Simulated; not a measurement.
## LiNbO3, first-principles data

LiNbO$_{3}$:
```
CELL_PARAMETERS angstrom
      2.59127     1.49607     4.54937
     -2.59127     1.49607     4.54937
      0.00000    -2.99214     4.54937
ATOMIC_POSITIONS crystal
  Li 0.75000 0.75000 0.75000
  Li 0.25000 0.25000 0.25000
  Nb 0.00000 0.00000 0.00000
  Nb 0.50000 0.50000 0.50000
  O  0.62958 0.87042 0.25000
  O  0.37042 0.12958 0.75000
  O  0.25000 0.62958 0.87042
  O  0.75000 0.37042 0.12958
  O  0.87042 0.25000 0.62958
  O  0.12958 0.75000 0.37042
```

Space group R-3c (No. 167); conventional cell a = 5.1825 Å, b = 5.1825 Å, c = 13.6481 Å, α = 90.00°, β = 90.00°, γ = 120.00°.

Method: plane-wave PAW PBEsol. Geometry: relaxed at this level of theory. Other levels are named where they apply.

**Cell and energy**

```
Property                                                       Result
-----------------------------------------------------  --------------
Volume per atom                                              10.58 Å³
Density                                                    4.64 g/cm³
Formation energy from the elements (no fitted shifts)  -2557 meV/atom
```

**Electronic structure**

```
Property                                                                                                                                               Value
------------------------------------------------  ----------------------------------------------------------------------------------------------------------
Band gap                                                                                                                                  2.55 eV (indirect)
Valence-band maximum                              on the Γ–S0 line, 41 % of the way from Γ (k = 0.000, 0.151, -0.151 in fractions of the reciprocal vectors)
Conduction-band minimum                                                                                                          at F (3 equivalent valleys)
Smallest direct gap on the standard path                                                                                                             2.65 eV
Electron effective mass                                                                                                0.32, 0.53, 6.9 mₑ (principal values)
Electron effective mass with spin–orbit coupling                                                                       0.32, 0.53, 6.9 mₑ (principal values)
Hole effective mass                                                                                                      1.3, 2.1, 2.1 mₑ (principal values)
Hole effective mass with spin–orbit coupling                                                                             1.3, 2.1, 2.1 mₑ (principal values)
HSE06 gap on the PBEsol cell                                                                                                                         3.96 eV
Gap with spin–orbit coupling                                                                                                                         2.55 eV
```

**Mechanics**

```
Quantity                                                                                                     Value
--------------------------------------------  --------------------------------------------------------------------
Bulk modulus (Birch–Murnaghan fit)                                                                         151 GPa
Pressure derivative B′                                                                                         5.0
Elastic constants (relaxed ions, GPa)         C11 = 281, C12 = 70.8, C13 = 99.6, C14 = -30.7, C33 = 268, C44 = 101
Mechanical stability                                                        stable (all eigenvalues of C positive)
Hill bulk and shear moduli                                                                        152 and 95.0 GPa
Young's modulus                                                                                            236 GPa
Poisson's ratio                                                                                               0.24
Debye temperature from the elastic constants                                                                 681 K
```

**Dielectric response**

```
Item                                                              Value
----------------------------------------  -----------------------------
Electronic dielectric constant ε∞ (DFPT)      6.14 (xx = yy), 6.85 (zz)
Born charges (a third of the trace)       Li +1.13, Nb +8.62, O -3.25 e
```

The workflow started from a Materials Project entry (that database holds measured and hypothetical structures alike); the Crystallography Open Database files this formula in space group No. 167, but the cells were not matched. It is not the phase usual at ambient conditions (space group No. 161). The PBEsol relaxation kept the symmetry of its start; its stability against distortions is not shown here. No spin polarisation was allowed. The references are the lowest solids computed at this level, not always the standard phases (solids in place of the gases). Scalar-relativistic: spin–orbit coupling is off unless named, which matters more the heavier the elements.

Potentials: the earlier of the program's two PAW sets. The files were generated under PBE; for other functionals the program regenerates the frozen cores, and for LDA and PBEsol the local potential too.
